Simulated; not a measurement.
Settings compared: TiHgF3

Input:

```yaml
crystal:
  lattice:
    - [4.231954, 0.0, 0.0]
    - [0.0, 4.231954, 0.0]
    - [0.0, 0.0, 4.231954]
  atoms:
    - { symbol: Ti, position: [0.0, 0.0, 0.0] }
    - { symbol: F, position: [0.5, 0.0, 0.0] }
    - { symbol: F, position: [0.0, 0.5, 0.0] }
    - { symbol: F, position: [0.0, 0.0, 0.5] }
    - { symbol: Hg, position: [0.5, 0.5, 0.5] }
  symmetry: { tolerance: 0.0003 }
kpoints:
  mp_grid: { grid: [4, 4, 4], shift: [0, 0, 0] }
magnetization:
  spin_polarized: false
scf:
  occupations: { method: fermi_dirac }
hamiltonian:
  pseudopotentials: { kind: paw }
  xc: pbe
basis:
  ecutwfc: 420
output:
  forces: true
  stress: true
  eigenvalues: true
```

The command:

```bash
dft run input.yaml --threads 1 --pin off --max-ram 2560MiB --backend cpu --events-out ev --progress --plain --runs-dir out
```

Origin of the cell: a known structure type with other elements, at an estimated volume, so it need not be a known compound.

The smearing width isn't typed, so it takes its default of 0.1 eV.

Output of this run (shortened):

```
SCF iter   1: F=—  HF=-18741.262765 eV  Δρ=1.23e-2  dr2=2.12e-1
SCF iter   2: F=—  HF=-18741.207577 eV  Δρ=7.35e-3  dr2=4.86e-2
SCF iter   3: F=—  HF=-18741.204636 eV  Δρ=5.31e-3  dr2=2.17e-2
SCF iter   4: F=—  HF=-18741.200907 eV  Δρ=2.04e-3  dr2=5.69e-3
SCF iter   5: F=—  HF=-18741.200512 eV  Δρ=1.18e-3  dr2=1.53e-3
SCF iter   6: F=—  HF=-18741.200356 eV  Δρ=5.56e-4  dr2=3.23e-4
SCF iter   7: F=—  HF=-18741.200316 eV  Δρ=1.05e-4  dr2=1.25e-5
SCF iter   8: F=—  HF=-18741.200892 eV  Δρ=3.25e-5  dr2=9.47e-7
SCF iter   9: F=—  HF=-18741.200892 eV  Δρ=3.52e-5  dr2=1.68e-6
SCF iter  10: F=—  HF=-18741.200892 eV  Δρ=1.18e-5  dr2=1.62e-7
SCF iter  11: F=-18741.200892 eV  HF=-18741.200892 eV  Δρ=2.27e-6  dr2=4.08e-9
SCF 1 converged in 11 iterations: F = -18741.200892 eV  dr2 = 4.08e-9
SCF converged after 11 iterations
Free energy (F): -18741.200892 eV
Harris-Foulkes:  -18741.200892 eV  (|F-HF|=2.22e-9)
Internal energy: -18741.026792 eV  (E = F + TS)
E sigma→0 (E₀):  -18741.113842 eV
Entropy (-TS):   -0.174101 eV (-34.820 meV/atom)
Fermi energy:    8.567190 eV
--- Per-component energies (eV) ---
  E_band       = -765.324349
  E_kinetic    = 1490.015971
  E_local      = -5316.380329  (includes V_loc(G=0)·N_el)
  E_nonlocal   = 300.159510
  E_hartree    = 2130.601235
  E_xc         = -555.500367
  E_vxc        = -688.405424  (∫ρ·V_xc dr)
  E_paw        = -11593.426568  (= ΣΔE_a)
  E_vpaw       = -811.925630  (= ΣTr[D̂ρ^β])
  E_aug_tail   = 0.006990  (compensation charges beyond the density's cutoff)
  E_ewald      = -5196.503235
  E_smearing   = -0.174101  (= −TS)
  Σ components = -18741.200892   (vs F -18741.200892, Δ=0.00e0)
--- Forces (eV/Å), atoms counted from 1 ---
  atom   1  Ti    -0.000000     0.000000     0.000000
  atom   2  F     -0.000000    -0.000000     0.000000
  atom   3  F      0.000000     0.000000    -0.000000
  atom   4  F      0.000000    -0.000000     0.000000
  atom   5  Hg     0.000000    -0.000000    -0.000000
  max |Σ_I F_I| component: 0.0 eV/Å
--- Stress (GPa, compression-positive) ---
       -3.868147       0.000000       0.000000
        0.000000      -3.868147       0.000000
        0.000000       0.000000      -3.868147
  P = ⅓ Tr σ = -3.8681 GPa (-38.681 kbar)
```

The same input was run again with these changes:

1. `accuracy` default → high; `hamiltonian.hubbard` default → { sites: [{ species: Ti, l: d, u_eff: 2.0 }], double_counting: amf }
2. `hamiltonian.xc` pbe → r2scan
3. `scf.occupations.method` fermi_dirac → tetrahedron; `hamiltonian.xc` pbe → lda; `hamiltonian.hubbard` default → { sites: [{ species: Ti, l: d, u_eff: 2.0 }], double_counting: fll }
4. `scf.n_extra_bands` default → 0; `scf.occupations` { method: fermi_dirac } → { method: fermi_dirac, width: 0.3 }; `scf.max_iter` default → 100

```csv
run,end,SCF iterations,P (GPa),max force component (eV/Å),moment (μB),ΔE(σ→0) (meV/atom)
base,converged,11,-3.87,0.000,–,0
1,converged,15,-3.80,0.000,–,–
2,converged,9,-7.58,0.000,–,–
3,converged,11,-12.10,0.000,–,–
4,input refused,0,–,–,–,–
```

Energies are compared only where functional, datasets, charge and starting cell are the same.

Caveats of the base run: no moments, though an odd count or open d shells may carry them; no spin-orbit coupling, though heavy elements are present; the k mesh is coarse if the cell is a metal.

Run 2: the cutoff lies below the datasets' advice.
Run 3: forces and stress under tetrahedra may miss the slope of the energy.

The base run ran for 2 s on 1 thread of Intel(R) Xeon(R) 6975P-C (Granite Rapids), on a shared host, peak memory 0.44 GiB, from the program's own first density.
